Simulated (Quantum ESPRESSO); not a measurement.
BaReH9, space group P6₃/mmc (No. 194):

```xyz
22
Lattice="5.1730 0.0000 0.0000 -2.5865 4.4799 0.0000 0.0000 0.0000 9.8843" Properties=species:S:1:pos:R:3 pbc="T T T"
Ba     0.0000     0.0000     4.9421
Ba     0.0000     0.0000     0.0000
Re     2.5865     1.4933     7.4132
Re     0.0000     2.9866     2.4711
H      2.5865     0.2793     8.6196
H      0.0000     4.2006     1.2647
H      1.0514     2.3796     3.6775
H      1.5351     2.1003     6.2068
H      3.6379     2.1003     8.6196
H     -1.0514     2.3796     1.2647
H      0.0000     4.2006     3.6775
H      2.5865     0.2793     6.2068
H      1.5351     2.1003     8.6196
H      1.0514     2.3796     1.2647
H     -1.0514     2.3796     3.6775
H      3.6379     2.1003     6.2068
H      1.1383     0.6572     7.4132
H      1.4482     3.8227     2.4711
H      0.0000     1.3144     2.4711
H      2.5865     3.1655     7.4132
H      4.0347     0.6572     7.4132
H     -1.4482     3.8227     2.4711
```
The cell was made here from a computed Materials Project entry: strained by +2 % along the unique axis and by -1 % across it, atoms relaxed (PBE without dispersion, pw.x of a modified build of Quantum ESPRESSO, symmetry kept). The parent is BaReH9 in P6₃/mmc; whether this form has been observed was not checked. Stability against distortions was not tested. The run has no spin polarisation.

```tsv
site	Wyckoff letter	site symmetry
Ba	a	-3m
Re	c	-6m2
H1	k	m
H2	h	mm2
```

Cores are frozen. Against all-electron runs on small test molecules, this scheme's |Vzz| missed by −3 to +1 % on H. Ba, Re had no test against all-electron runs. Spin–orbit coupling is left out, a limit on Ba, Re.

Where does symmetry force the field gradient to vanish or to be axial, and what does PBE PAW (JTH datasets; density from pw.x of Quantum ESPRESSO, gradients reconstructed from it by a script) give?


```json
[
 {"site": "Ba", "by symmetry": "axial, η = 0 (an axis of order 3 or more)", "Vzz (a.u.)": "-0.340", "η_Q": "0.00"},
 {"site": "Re", "by symmetry": "axial, η = 0 (an axis of order 3 or more)", "Vzz (a.u.)": "0.508", "η_Q": "0.00"},
 {"site": "H1", "by symmetry": "η is free", "Vzz (a.u.)": "0.117", "η_Q": "0.16"},
 {"site": "H2", "by symmetry": "η is free", "Vzz (a.u.)": "0.134", "η_Q": "0.22"}
]
```
